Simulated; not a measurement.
ZnTe (zinc blende, F-43m) at seven volumes, HSE06 in a plane-wave PAW code, scaled uniformly. One row is withheld.

```tsv
V (Å³/atom)	P (GPa)	gap on the k-mesh (eV)
26.417	5.53	2.66
27.288	3.37	2.48
28.159	?	?
29.030	0.00	2.16
29.901	-1.32	2.00
30.772	-2.43	1.86
31.643	-3.38	1.72
```

Q: Fit the shown pressures and predict the withheld one.

A: P = (3/2)B₀(x^(7/2) − x^(5/2))[1 + (3/4)(B′ − 4)(x − 1)] with x = (V₀/V)^(2/3). Least squares on the six rows gives V₀ = 29.028 Å³/atom, B₀ = 47.5 GPa, B′ = 4.47. At V = 28.159, x = 1.0205 and P = 1.55 GPa. The run itself gave 1.54 GPa.

Q: Do the same for the gap.

A: A parabola in y = ln(V/V₀) gives E_g = 2.16 + (-5.2)y + (2)y² eV; at y = -0.0304 that is 2.32 eV. The run gave 2.32 eV.

The cell was relaxed with HSE06 under the symmetry of its start. Spin–orbit coupling is left out wherever it is not named.

Potentials: the later of the program's two PAW sets.
